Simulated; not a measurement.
Given:

Interlayer sliding in a free bilayer taken from bulk CdI2 (CdI2 type): the upper half of the atoms below is shifted in the plane.

```xyz
6
Lattice="4.2420 0.0000 0.0000 2.1210 3.6737 0.0000 0.0000 0.0000 25.2852" Properties=species:S:1:pos:R:3 pbc="T T T"
I      4.2420     2.4491     7.4764
Cd     0.0000     0.0000     9.2162
I      2.1210     1.2246    10.9494
I      4.2420     2.4491    14.3358
Cd     0.0000     0.0000    16.0691
I      2.1210     1.2246    17.8088
```

In-plane vectors a = (4.242, 0.000) Å, b = (2.121, 3.674) Å, area 15.58 Å². The shift is s times the vector a + b (length 7.347 Å), so s = 1 restores the start. Atoms relax along the normal only. γ = [E(shift) − E(0)] / area.

Method: PBE-D3(BJ) (plane waves to 420 eV, PAW, scalar-relativistic). k mesh 9×9×1 (Γ-centred), Fermi-Dirac smearing 0.05 eV. Energies are extrapolated to zero smearing. CdI2 was relaxed with its symmetry unable to fall. Spin-orbit coupling is left out, though I is heavy. γ is measured from zero shift.

The scan covers s from 0.000 to 0.917 in 12 points.

Question: Does γ have a local minimum between the ends of the line, and at which s?

Answer: s = 0.333.

Question: At which s is γ highest?

Answer: s = 0.667.

Question: By how much does the gap between the layers widen from the lowest to the highest stacking on this line?

Answer: 0.7 Å.

Question: Which barrier is met on the easier way from s = 0 (or 1) to s = 0.333?

Answer: 20 mJ/m².

Question: What is γ at the local minimum s = 0.333?

Answer: 5 mJ/m².

(The slope of γ gives the shear force per area between the displaced halves; near zero shift its curvature is an elastic stiffness.)
